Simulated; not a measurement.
## ZnS with La replacing Zn: gradients before and after relaxing the atoms

Start: a supercell of ZnS (space group P6_3mc) built from an entry of the Crystallography Open Database (COD), with all atoms left at the host's positions.

```cif
data_LaZn15S16
_symmetry_space_group_name_H-M 'P3m1'
_symmetry_Int_Tables_number 156
_cell_length_a 7.6454
_cell_length_b 7.6454
_cell_length_c 12.5200
_cell_angle_alpha 90.000
_cell_angle_beta 90.000
_cell_angle_gamma 120.000
loop_
_atom_site_label
_atom_site_type_symbol
_atom_site_symmetry_multiplicity
_atom_site_Wyckoff_symbol
_atom_site_fract_x
_atom_site_fract_y
_atom_site_fract_z
La La 1 a 0.0000 0.0000 0.0000
Zn2 Zn 3 d 0.0000 0.5000 0.0000
Zn5 Zn 1 a 0.0000 0.0000 0.5000
Zn6 Zn 3 d 0.0000 0.5000 0.5000
Zn9 Zn 3 d 0.1667 0.3333 0.2500
Zn11 Zn 1 c 0.6667 0.3333 0.2500
Zn13 Zn 3 d 0.3333 0.1667 0.7500
Zn14 Zn 1 b 0.3333 0.6667 0.7500
S17 S 1 a 0.0000 0.0000 0.1875
S18 S 3 d 0.0000 0.5000 0.1875
S21 S 1 a 0.0000 0.0000 0.6875
S22 S 3 d 0.0000 0.5000 0.6875
S25 S 3 d 0.1667 0.3333 0.4375
S27 S 1 c 0.6667 0.3333 0.4375
S29 S 3 d 0.3333 0.1667 0.9375
S30 S 1 b 0.3333 0.6667 0.9375
```

One atom of each set is listed.

Computed with an electronic-structure code: DFT, PBE, plane waves and PAW, scalar-relativistic, 420 eV cutoff, Γ-centred 3×3×2 k-points, Fermi–Dirac smearing 0.01 eV, cell charge +1.

The largest force at the start is 6.0 eV/Å. Relaxing the ions at fixed cell moves them by 0.422 Å at most (atom 17, S) and 0.137 Å rms.

| site | moved (Å) | first shell before | first shell after | V_zz before (10²¹ V/m²) | η before |
| --- | --- | --- | --- | --- | --- |
| La | 0.085 | 4 S at 2.34–2.35 Å | 4 S at 2.66–2.68 Å | -0.075 | 0.00 |
| Zn2 | 0.042 | 4 S at 2.34–2.35 Å | 4 S at 2.32–2.33 Å | 1.42 | 0.55 |
| Zn5 | 0.002 | 4 S at 2.34–2.35 Å | 4 S at 2.33–2.37 Å | 0.96 | 0.00 |
| Zn6 | 0.015 | 4 S at 2.34–2.35 Å | 4 S at 2.31–2.33 Å | 0.49 | 0.29 |
| Zn9 | 0.139 | 4 S at 2.34–2.35 Å | 4 S at 2.30–2.35 Å | 1.31 | 0.70 |
| Zn11 | 0.014 | 4 S at 2.34–2.35 Å | 4 S at 2.32–2.35 Å | -0.62 | 0.00 |
| Zn13 | 0.147 | 4 S at 2.34–2.35 Å | 4 S at 2.30–2.34 Å | 1.85 | 0.05 |
| S17 | 0.422 | 3 Zn at 2.34 Å, 1 La at 2.35 Å | 3 Zn at 2.33 Å, 1 La at 2.68 Å | -8.59 | 0.00 |
| S18 | 0.006 | 4 Zn at 2.34–2.35 Å | 4 Zn at 2.32–2.35 Å | -0.93 | 0.30 |
| S21 | 0.021 | 4 Zn at 2.34–2.35 Å | 4 Zn at 2.33–2.37 Å | 0.56 | 0.00 |
| S22 | 0.051 | 4 Zn at 2.34–2.35 Å | 4 Zn at 2.30–2.32 Å | -0.39 | 0.23 |
| S25 | 0.067 | 4 Zn at 2.34–2.35 Å | 4 Zn at 2.30–2.33 Å | 1.22 | 0.15 |
| S29 | 0.298 | 3 Zn at 2.34–2.35 Å, 1 La at 2.34 Å | 3 Zn at 2.32–2.34 Å, 1 La at 2.66 Å | -8.41 | 0.09 |
| S30 | 0.023 | 4 Zn at 2.34–2.35 Å | 4 Zn at 2.33–2.37 Å | -1.41 | 0.00 |

(1) What are V_zz and η after the relaxation?

Results:

(1) 

```tsv
site	V_zz after	η after	change of V_zz
La	-5.36	0.00	-5.29
Zn2	2.24	0.51	+0.82
Zn5	1.08	0.00	+0.12
Zn6	0.37	0.45	-0.12
Zn9	-2.34	0.28	–
Zn11	-1.13	0.00	-0.51
Zn13	2.47	0.47	+0.62
S17	-8.68	0.00	-0.09
S18	1.34	0.20	–
S21	-0.50	0.00	-1.06
S22	-1.32	0.22	–
S25	-1.52	0.89	–
S29	-8.92	0.08	-0.51
S30	-0.53	0.00	+0.88
```

The largest change of V_zz along a kept axis is on La, from -0.075 to -5.36. Small gradients that grow severalfold: S22 (-0.39 to -1.32). In per cent, |V_zz| changes by +13 to +83 on Zn, -63 to +6 on S (all sites that start above 0.5, bar those whose gradient vanishes or changes sign or whose main axis turns by over 40°). Where |V_zz| stays above 0.1 and the axes keep their order, η moves most on Zn13, from 0.05 to 0.47. On Zn2, Zn6 V_xx and V_yy change places (or their axes turn by over 50°), so the two values of η hide a larger change. V_zz changes sign on S21 (same axis). On Zn9, S25, S18, S22 the largest principal value lies along another axis in the second run, so the two V_zz can't be compared directly. The table leaves out 2 of the 16 sites, with |V_zz| up to 1.09; their tensors move by 0.41 at most along any direction. The statements above cover all sites. The host's own positions weren't relaxed first, so part of the change far from the defect can be the host's relaxation.

The defect repeats with the cell of 32 atoms, so it feels its images: sites between two images don't show the values beside a lone defect, and zeros or small values of η there can come from the images' arrangement. S and Zn carry a gradient in the pure host already, so the values there aren't the defect's effect alone. A uniform background compensates the cell's charge. Without spin–orbit coupling (the program notes it for La) the gradients can shift by some per cent, and by up to a factor of two, as the program warns.
Before: The cell keeps the host's lattice, where the PBE pressure is 7 GPa (in a charged cell this depends on the convention for the mean potential). The neighbours have not yet relaxed around the defect (largest force 6.0 eV/Å), so the values at and beside it are those of a strained start, not of the defect in a real crystal.
After: The relaxation keeps the site symmetry 3m of the start, so the impurity can move only along its axis; a start off the site could end lower.

Run times: of two timed runs behind this (inputs of 32 atoms), the shorter took 2.3 min of wall time and the longer 6.9 min, on one thread of Arm Neoverse V1. Launch command: `dft run input.yaml --threads 1 --pin off --max-ram 3072MiB --backend cpu --events-out ev --progress --plain --runs-dir out`. The machines were shared, and the program was a development build.
